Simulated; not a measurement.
Each is relaxed and computed with PBE in a plane-wave PAW code. Which is the only one with a gap?
(A) SiW2, P6_3/mmc (Si on 2c, W on 2a, W on 2d)
(B) BN, P6_3/mmc (B on 2c, N on 2d)
(C) BPt, NiAs type
(D) Zr2Ge, P6_3/mmc (Ge on 2c, Zr on 2a, Zr on 2d)

B, BN, P6_3/mmc (B on 2c, N on 2d). BN: gap 4.38 eV (indirect); SiW2: metal; Zr2Ge: metal; BPt: metal. Constructed cells (a structure type filled with these elements, in neither database checked): SiW2, P6_3/mmc (Si on 2c, W on 2a, W on 2d); Zr2Ge, P6_3/mmc (Ge on 2c, Zr on 2a, Zr on 2d). Relaxed far from the usual cell of the phase: BN, P6_3/mmc (B on 2c, N on 2d). Standing as an ambient phase not checked: BPt, NiAs type. Weakly bound layers, chains or molecules computed without a dispersion correction, so cells and soft constants are ill determined: BN, P6_3/mmc (B on 2c, N on 2d). All cells were relaxed under the symmetry of their starts (and spin orders); stability against distortions was not tested throughout. Rows with no word on spin ran without spin polarisation. Spin–orbit coupling is left out wherever it is not named.

Potentials: the later of the program's two PAW sets.
